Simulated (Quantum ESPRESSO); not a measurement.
## Quadrupole interaction in K3ScF6 (changed cell)

```
CELL_PARAMETERS angstrom
      0.00000     4.47663     4.47663
      4.47663     0.00000     4.47663
      4.47663     4.47663     0.00000
ATOMIC_POSITIONS crystal
  K  0.75000 0.75000 0.75000
  K  0.25000 0.25000 0.25000
  K  0.50000 0.50000 0.50000
  Sc 0.00000 0.00000 0.00000
  F  0.77990 0.22010 0.22010
  F  0.22010 0.77990 0.77990
  F  0.22010 0.77990 0.22010
  F  0.77990 0.22010 0.77990
  F  0.22010 0.22010 0.77990
  F  0.77990 0.77990 0.22010
```
The cell was made here from a computed Materials Project entry: F5 and its equivalents moved by 0.04 Å along (-1.00, 0.00, 0.00), space group kept. The parent is K3ScF6 in Fm-3m; whether this form has been observed was not checked. Stability against distortions was not tested. The run has no spin polarisation.

Convention: |Vzz| is the largest principal value, η_Q = (Vxx − Vyy)/Vzz, |C_Q| = |eQVzz/h|. Cores are frozen. Against all-electron runs on small test molecules, this scheme's |Vzz| missed by −6 to +4 % (−29 % in KF) on F. The structure is static (0 K, no zero-point motion).

Quadrupole moments taken as inputs (sizes, barn, from the tables of PySCF and pymatgen): ³⁹K 0.0585, ⁴⁵Sc 0.22.

### Question
What do the calculations give at each independent site (field gradients by the PAW reconstruction of the field gradient on a scalar-relativistic PBE ground state (a modified build of Quantum ESPRESSO, JTH datasets), 22.5 Ha, k-mesh 5×5×5 through Γ)?

### Answer
| site | site symmetry | Vzz (10²¹ V/m²) | η_Q | ∣C_Q∣ (MHz) |
|---|---|---|---|---|
| K1 (atoms 1, 2) | -43m | 0 | – | 0 (³⁹K) |
| K2 (atom 3) | m-3m | 0 | – | 0 (³⁹K) |
| Sc (atom 4) | m-3m | 0 | – | 0 (⁴⁵Sc) |
| F (atoms 5, 6, 7, 8, 9, 10) | 4mm | 0.46 | 0.00 | – |
